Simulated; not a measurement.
The relaxed structure here is a generated cell of NiO: the first start was made by a random draw of sites in a space group, and the end was not matched to a known phase here, so it may be hypothetical. Known forms of NiO include space group No. 225.

The end point of a relaxation of NiO. Space group I4₁md (No. 109). Computed with PBE (plane waves to 420 eV, PAW, scalar-relativistic).

```cif
data_Ni2O2
_chemical_formula_sum 'Ni2 O2'
_space_group_name_H-M_alt 'P 1'
_space_group_IT_number 1
_cell_length_a 5.12844
_cell_length_b 5.12697
_cell_length_c 3.47133
_cell_angle_alpha 70.238
_cell_angle_beta 70.192
_cell_angle_gamma 39.570
loop_
_space_group_symop_operation_xyz
  'x, y, z'
loop_
_atom_site_label
_atom_site_type_symbol
_atom_site_fract_x
_atom_site_fract_y
_atom_site_fract_z
_atom_site_occupancy
Ni1 Ni 0.81557 0.81557 0.68443 1
Ni2 Ni 0.56557 0.56557 0.43443 1
O1 O 0.61178 0.61178 0.88822 1
O2 O 0.36178 0.36178 0.63822 1
```

| Property | Result |
|---|---|
| Volume per atom | 13.56 Å³ |
| Density | 4.57 g/cm³ |
| Band gap | no gap (metallic) |
| Density of states at the Fermi level | about 0.83 states/eV/atom (0.05 eV Fermi–Dirac broadening, 14×14×14 k-mesh) |
| Magnetic moment | net 0.40 μB/atom, ferromagnetic |
| Shortest distances | Ni–O 1.78 Å; Ni–Ni 2.84 Å; O–O 2.84 Å |
| k-mesh | 14×14×14 |

Spin state reached: ferromagnetic (net 0.40 μB/atom), from parallel starting moments; other spin orders were not run from this start. Real NiO is an antiferromagnetic insulator. The d or f electrons are treated with no Hubbard U. A magnetic insulating state can be missed without it.

The run could not lose the symmetry of its start, so the end can be a saddle point.
